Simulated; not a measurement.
A run. Input:

Input:
```yaml
crystal:
  lattice:
    - [3.7324999385, 0.0, 0.0]
    - [0.0, 3.7324999385, 0.0]
    - [0.0, 0.0, 10.1917065048]
  atoms:
    - { symbol: Hf, position: [0.0, 0.5, 0.7915263059] }
    - { symbol: Hf, position: [0.5, 0.0, 0.2084736941] }
    - { symbol: Ge, position: [0.0, 0.0, 0.0] }
    - { symbol: Ge, position: [0.5, 0.5, 0.0] }
    - { symbol: Te, position: [0.5, 0.0, 0.6603737914] }
    - { symbol: Te, position: [0.0, 0.5, 0.3396262086] }
kpoints:
  mp_grid: { grid: [11, 11, 4] }
hamiltonian:
  xc: r2scan
  pseudopotentials: { paw: { folder: ./paw }, kind: paw }
scf:
  occupations: { method: gaussian, width: 0.05 }
relax:
  f_tol: 0.01
  max_steps: 60
  cell: { stress_tol: 0.008 }
output: { eigenvalues: true }
```

Output (shortened):

```
Pseudopotential: Hf, paw, valence charge 26
Pseudopotential: Ge, paw, valence charge 14
Pseudopotential: Te, paw, valence charge 16
Functional definition: r2SCAN
Crystal: 6 atoms, lattice volume = 141.986 Å³
Basis set: ecut = 500 eV, 3621 PW (Γ), exchange–correlation on 120×120×300 points (64 copies of the dense FFT grid, shifted against one another)
Bands: 68, of which v1, the nominal top of the filled ones, is band 56 counted from 1 (55 counted from 0)
Symmetry: 16 space group operations
Space group: P4/nmm (ITA 129), of the structure as read, at distance tolerance 5.2e-5 Å
k-points: 63 of 484
SCF 1 converged in 10 iterations: F = -54067.780811 eV  dr2 = 4.52e-8
relax step   1: F+E_penalty+E_count = -54067.78081113 eV  Δ(F+E_penalty+E_count) = +0.000e0 eV  max|allowed force component| = 9.838e-3 eV/Å  Δτ_max = 0.0000 Å  P = -0.034 GPa  Ω = 141.986 Å³  (10 SCF iters, dr2 threshold 1.00e-7 eV, accepted)
Crystal: 6 atoms, lattice volume = 141.958 Å³
SCF 2 converged in 7 iterations: F = -54067.780797 eV  dr2 = 6.66e-10
relax step   2: F+E_penalty+E_count = -54067.78079651 eV  Δ(F+E_penalty+E_count) = +1.462e-5 eV  max|allowed force component| = 2.220e-2 eV/Å  Δτ_max = 0.0032 Å  P = +0.059 GPa  Ω = 141.958 Å³  energy of the carried Pulay correction = +3.183e-6 eV  (7 SCF …
Crystal: 6 atoms, lattice volume = 141.976 Å³
SCF 3 converged in 10 iterations: F = -54067.780831 eV  dr2 = 3.10e-13
relax step   3: F+E_penalty+E_count = -54067.78083128 eV  Δ(F+E_penalty+E_count) = -2.015e-5 eV  max|allowed force component| = 1.049e-3 eV/Å  Δτ_max = 0.0012 Å  P = +0.003 GPa  Ω = 141.976 Å³  energy of the carried Pulay correction = +1.155e-6 eV  (10 SCF iters, accepted)
Crystal: 6 atoms, lattice volume = 142.051 Å³
SCF 4 converged in 10 iterations: F = -54067.780824 eV  dr2 = 6.60e-13
relax step   4: F+E_penalty+E_count = -54067.78082433 eV  Δ(F+E_penalty+E_count) = +6.948e-6 eV  max|allowed force component| = 3.099e-3 eV/Å  Δτ_max = 0.0024 Å  P = +0.011 GPa  Ω = 142.051 Å³  energy of the carried Pulay correction = -7.113e-6 eV  (10 SCF iters, accepted)
Crystal: 6 atoms, lattice volume = 142.067 Å³
SCF 5 converged in 6 iterations: F = -54067.780825 eV  dr2 = 5.36e-10
relax step   5: F+E_penalty+E_count = -54067.78082454 eV  Δ(F+E_penalty+E_count) = -2.022e-7 eV  max|allowed force component| = 1.110e-3 eV/Å  Δτ_max = 0.0005 Å  P = -0.007 GPa  Ω = 142.067 Å³  energy of the carried Pulay correction = -8.788e-6 eV  (6 SCF …
Crystal: 6 atoms, lattice volume = 142.067 Å³
SCF 6 converged in 7 iterations: F = -54067.780833 eV  dr2 = 1.07e-13
relax step   6: F+E_penalty+E_count = -54067.78083298 eV  Δ(F+E_penalty+E_count) = -8.443e-6 eV  max|allowed force component| = 1.120e-3 eV/Å  Δτ_max = 0.0000 Å  P = -0.007 GPa  Ω = 142.067 Å³  stress off target by 6.97e-3 GPa  SCF on the basis re-selected at …
SCF converged after 7 iterations
Free energy (F): -54067.780833 eV
Harris-Foulkes:  -54067.780833 eV  (|F-HF|=3.64e-11)
Internal energy: -54067.780246 eV  (E = F + TS)
E sigma→0 (E₀):  -54067.780539 eV
Entropy (-TS):   -0.000587 eV (-0.098 meV/atom)
Fermi energy:    12.901033 eV
--- Per-component energies (eV) ---
  E_band       = -954.066278
  E_kinetic    = 1345.557207
  E_local      = -24619.854780  (includes V_loc(G=0)·N_el)
  E_nonlocal   = 681.451597
  E_hartree    = 12027.696676
  E_xc         = -862.250885
  E_vxc        = -915.040094  (∫ρ·V_xc dr)
  E_paw        = -28885.997783  (= ΣΔE_a)
  E_vpaw       = -1549.458444  (= ΣTr[D̂ρ^β])
  E_aug_tail   = 0.000202  (compensation charges beyond the density's cutoff)
  E_vtau       = 47.884652  (kinetic-family band-sum trace: ∫τ·v_τ [+ j·A + Jᵃ·Aᵃ] dr)
  E_ewald      = -13753.423814
  E_core_change = -0.958666  (= ΣΔE_core)
  E_smearing   = -0.000587  (= −TS)
  E_closure    =  0.000000  (closes the sum)
  Σ components = -54067.780833   (vs F -54067.780833, Δ=0.00e0)
--- Forces (eV/Å), atoms counted from 1 ---
  atom   1  Hf     0.00000000     0.00000000    -0.00086090
  atom   2  Hf     0.00000000     0.00000000     0.00086090
  atom   3  Ge     0.00000000     0.00000000     0.00000000
  atom   4  Ge     0.00000000     0.00000000     0.00000000
  atom   5  Te     0.00000000     0.00000000     0.00111967
  atom   6  Te     0.00000000     0.00000000    -0.00111967
  max |Σ_I F_I| component: 2.17e-19 eV/Å
--- Stress (GPa, compression-positive) ---
       -0.006974       0.000000       0.000000
        0.000000      -0.006974       0.000000
        0.000000       0.000000      -0.006000
  P = ⅓ Tr σ = -0.0066 GPa (-0.066 kbar)
--- Band table (eV; the first three rows and the last of 63) ---
  k-point 0: bands = ["-51.5604", "-51.5604", "-24.6621", "-24.6618", "-24.6523", "-24.6520", "-24.6267", "-24.6267", "-24.6255", "-24.6255", "-24.6157", "-24.6157", "-19.5866", "-19.5788", "-19.4681", "-19.4681", "-19.4678", "-19.4678", "-12.2842", …
  k-point 1: bands = ["-51.5604", "-51.5604", "-24.6621", "-24.6618", "-24.6523", "-24.6520", "-24.6267", "-24.6267", "-24.6255", "-24.6255", "-24.6157", "-24.6157", "-19.5866", "-19.5789", "-19.4682", "-19.4682", "-19.4678", "-19.4678", "-12.2842", …
  k-point 2: bands = ["-51.5604", "-51.5604", "-24.6621", "-24.6618", "-24.6523", "-24.6520", "-24.6267", "-24.6267", "-24.6255", "-24.6255", "-24.6157", "-24.6157", "-19.5865", "-19.5790", "-19.4682", "-19.4682", "-19.4678", "-19.4678", "-12.2842", …
  k-point 62: bands = ["-51.5561", "-51.5561", "-24.6699", "-24.6699", "-24.6342", "-24.6342", "-24.6306", "-24.6304", "-24.6289", "-24.6288", "-24.6086", "-24.6086", "-19.5582", "-19.5581", "-19.5463", "-19.5460", "-19.5433", "-19.5431", "-12.1535", …
--- Relaxed structure (5 steps of the walk, 4 accepted, 1 SCFs on fresh bases) ---
  F+E_penalty+E_count = -54067.78083298 eV   max|allowed force component| = 1.120e-3 eV/Å   (the final SCF, on the basis selected at the relaxed cell)
  cell:  # Å, volume = 142.0667 Å³
    - [3.7316907454330233, 0.0, 0.0]
    - [0.0, 3.7316907454330233, 0.0]
    - [0.0, 0.0, 10.201900002090465]
  atoms:
    - { symbol: Hf, position: [0.0, 0.5, 0.7917799972727123] }
    - { symbol: Hf, position: [0.5, 0.0, 0.20822000272728752] }
    - { symbol: Ge, position: [0.0, 0.0, 0.0] }
    - { symbol: Ge, position: [0.5, 0.5, 0.0] }
    - { symbol: Te, position: [0.5, 0.0, 0.6606107936249715] }
    - { symbol: Te, position: [0.0, 0.5, 0.3393892063750282] }
```

Cost: about 11 core-minutes (a rough figure) on shared cores.

The first step of the workflow began from a Materials Project structure, measured or hypothetical; the Crystallography Open Database files this formula in space group No. 129, but the cells were not matched. Its standing as an ambient phase is unchecked. The cell was relaxed with r²SCAN under the symmetry of its start; whether a distortion lowers the energy is not shown. No spin polarisation was allowed. A crystal of weakly bound layers computed without a dispersion correction: the cell and the soft elastic constants depend strongly on that. Spin–orbit coupling is left out wherever it is not named.

Potentials: the earlier of the program's two PAW sets. The files were generated under PBE; for other functionals the program regenerates the frozen cores, and for LDA and PBEsol the local potential too.

The program is a plane-wave DFT code.
